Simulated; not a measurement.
## Sc₃CdN: settings compared

The command:

```bash
dft run input.yaml --threads 1 --pin off --max-ram 2560MiB --backend cpu --events-out ev --progress --plain --runs-dir out
```

Input:

```yaml
crystal:
  lattice:
    - [4.31435938, -0.00182952, -0.01036495]
    - [-0.00182952, 4.46943485, 0.06263039]
    - [-0.01036495, 0.06263039, 4.49670218]
  atoms:
    - { symbol: Cd, position: [0.996284, 0.986246, 0.001983] }
    - { symbol: "N", position: [0.480656, 0.476201, 0.517426] }
    - { symbol: Sc, position: [0.497479, 0.478669, 0.005722] }
    - { symbol: Sc, position: [0.995545, 0.493977, 0.500425] }
    - { symbol: Sc, position: [0.52754, 0.982475, 0.535176] }
kpoints:
  mp_grid: { grid: [4, 4, 4], shift: [0.5, 0.0, 0.5] }
magnetization:
  spin_polarized: false
scf:
  occupations: { method: fermi_dirac }
hamiltonian:
  pseudopotentials: { kind: paw }
  xc: r2scan
basis:
  ecutwfc: 500
output:
  forces: true
  stress: true
  eigenvalues: true
  write_density: true
  write_potential: true
  elf: true
  volumetric_format: npy
```

Origin of the cell: a known structure type with other elements, at an estimated volume, so it need not be a known compound.

The smearing width isn't typed, so it takes its default of 0.1 eV.

Output of this run (shortened):

```
Pseudopotentials: kind: paw
Pseudopotential: Cd, paw, valence charge 20, recommended cutoff 500 eV (meta_gga), Cd.paw
Pseudopotential: N, paw, valence charge 5, recommended cutoff 500 eV (meta_gga), N.paw
Pseudopotential: Sc, paw, valence charge 11, recommended cutoff 500 eV (meta_gga), Sc.paw
Functional definition: r2SCAN
  exchange = r2scan_x(k0 = k0, k1 = k1, a1 = a1)
  correlation = r2scan_c
Crystal: 5 atoms, lattice volume = 86.691 Å³
Basis set: ecut = 500 eV, 2193 PW (Γ), exchange–correlation on 128×144×144 points (64 copies of the dense FFT grid, shifted against one another)
Bands: 35, of which v1, the nominal top of the filled ones, is band 29 counted from 1 (28 counted from 0)
Symmetry: 1 space group operations
[… 11 lines left out …]
Initial density: superposition of atomic densities (neutral atoms: chi_scale 0, normalization atom), corrected by the library's trained network
Functional: x = r2scan, c = r2scan; τ floored in thin density (d = 2e-4 eV/Å³)
SCF iter   1: F=—  HF=-15080.091565 eV  Δρ=1.69e-2  dr2=3.85e-1  dr2_τ=1.33e-1
SCF iter   2: F=—  HF=-15080.176236 eV  Δρ=6.93e-3  dr2=6.71e-2  dr2_τ=3.94e-3
SCF iter   3: F=—  HF=-15080.166036 eV  Δρ=2.34e-3  dr2=5.98e-3  dr2_τ=6.45e-4
SCF iter   4: F=—  HF=-15080.166467 eV  Δρ=6.43e-4  dr2=4.52e-4  dr2_τ=7.21e-5
SCF iter   5: F=—  HF=-15080.166538 eV  Δρ=2.16e-4  dr2=3.95e-5  dr2_τ=3.07e-6
SCF iter   6: F=—  HF=-15080.166557 eV  Δρ=7.64e-5  dr2=6.28e-6  dr2_τ=4.28e-7
SCF iter   7: F=—  HF=-15080.166556 eV  Δρ=2.43e-5  dr2=5.86e-7  dr2_τ=4.43e-8
SCF iter   8: F=-15080.166556 eV  HF=-15080.166556 eV  Δρ=8.98e-6  dr2=6.48e-8  dr2_τ=5.77e-9
SCF 1 converged in 8 iterations: F = -15080.166556 eV  dr2 = 6.48e-8
SCF converged after 8 iterations
Free energy (F): -15080.166556 eV
Harris-Foulkes:  -15080.166556 eV  (|F-HF|=9.58e-9)
Internal energy: -15080.105513 eV  (E = F + TS)
E sigma→0 (E₀):  -15080.136035 eV
Entropy (-TS):   -0.061044 eV (-12.209 meV/atom)
Fermi energy:    12.563772 eV
--- Per-component energies (eV) ---
  E_band       = -864.958508
  E_kinetic    = 1425.432879
  E_local      = -5611.508015  (includes V_loc(G=0)·N_el)
  E_nonlocal   = 317.721042
  E_hartree    = 2326.524610
  E_xc         = -535.015666
  E_vxc        = -765.359166  (∫ρ·V_xc dr)
  E_paw        = -7121.086655  (= ΣΔE_a)
  E_vpaw       = -935.430342  (= ΣTr[D̂ρ^β])
  E_aug_tail   = 0.000037  (compensation charges beyond the density's cutoff)
  E_vtau       = 51.131418  (kinetic-family band-sum trace: ∫τ·v_τ [+ j·A + Jᵃ·Aᵃ] dr)
  E_ewald      = -5880.863934
  E_core_change = -1.309811  (= ΣΔE_core)
  E_smearing   = -0.061044  (= −TS)
  Σ components = -15080.166556   (vs F -15080.166556, Δ=0.00e0)
--- Forces (eV/Å), atoms counted from 1 ---
  atom   1  Cd     0.187065    -0.080110     0.389277
  atom   2  N      1.071020     0.289095    -0.208570
  atom   3  Sc    -0.272026    -0.010913     0.493928
  atom   4  Sc     0.118008    -0.314105     0.123448
  atom   5  Sc    -1.104072     0.116037    -0.798110
  max |Σ_I F_I| component: 2.76e-5 eV/Å
--- Stress (GPa, compression-positive) ---
        7.105802      -0.198571       0.835723
       -0.198572       1.089681      -2.331422
        0.835724      -2.331422       0.605325
  P = ⅓ Tr σ = 2.9336 GPa (29.336 kbar)
```

The same input was run again with these changes:

1. `scf.occupations.width` default → 0.01; `hamiltonian.hubbard` default → { sites: [{ species: Sc, l: d, u_eff: 3.0 }], double_counting: amf }
2. `scf.occupations.width` default → 0.2; `scf.occupations.method` fermi_dirac → methfessel_paxton
3. `scf.initial_density.chi_scale` default → 0.1; `basis.xc_grid` default → 1; `scf.mixing.preconditioner` default → resta
4. `scf.occupations` { method: fermi_dirac } → { method: fixed }; `scf.max_iter` default → 60

| run | end | SCF iterations | P (GPa) | max force component (eV/Å) | moment (μB) | ΔE(σ→0) (meV/atom) |
| --- | --- | --- | --- | --- | --- | --- |
| base | converged | 8 | 2.93 | 1.104 | – | 0 |
| 1 | converged | 10 | 2.83 | 1.157 | – | – |
| 2 | converged | 8 | 2.90 | 1.100 | – | -1.16 |
| 3 | converged | 9 | 2.95 | 1.103 | – | -0.04 |
| 4 | converged | 8 | 2.90 | 1.108 | – | -1.97 |

Energies are compared only where functional, datasets, charge and starting cell are the same.

Caveats of the base run: the k mesh is coarse if the cell is a metal.

Run 2: wide smearing.
Run 3: the forces don't sum to zero within the tolerance.

Time of the base run: 13 s of wall time on 1 CPU thread(s) of a shared host, from the program's own first density.
